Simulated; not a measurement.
YTaN₃ (cubic perovskite, space group No. 221) at seven volumes, PBEsol in a plane-wave PAW code, scaled uniformly. One row is withheld.

| V (Å³/atom) | P (GPa) |
|---|---|
| 11.774 | 24.81 |
| 12.162 | 15.08 |
| 12.550 | ? |
| 12.938 | 0.00 |
| 13.327 | -6.06 |
| 13.715 | -11.34 |
| 14.103 | -15.91 |

Question: Fit the shown pressures and predict the withheld one.

Answer: P = (3/2)B₀(x^(7/2) − x^(5/2))[1 + (3/4)(B′ − 4)(x − 1)] with x = (V₀/V)^(2/3). Least squares on the six rows gives V₀ = 12.936 Å³/atom, B₀ = 218 GPa, B′ = 3.97. At V = 12.550, x = 1.0204 and P = 7.01 GPa. The run itself gave 6.96 GPa.

Space group Pm-3m (cubic perovskite). The start of the workflow was typed in or built on a structure type; neither database checked (COD, Materials Project) lists it. Its standing as an ambient phase is unchecked. Symmetry was held in the PBEsol relaxation. At this level the phase is dynamically unstable (imaginary phonons). No spin polarisation was allowed. Spin–orbit coupling is left out wherever it is not named.

Potentials: the earlier of the program's two PAW sets. The files were generated under PBE; for other functionals the program regenerates the frozen cores, and for LDA and PBEsol the local potential too.
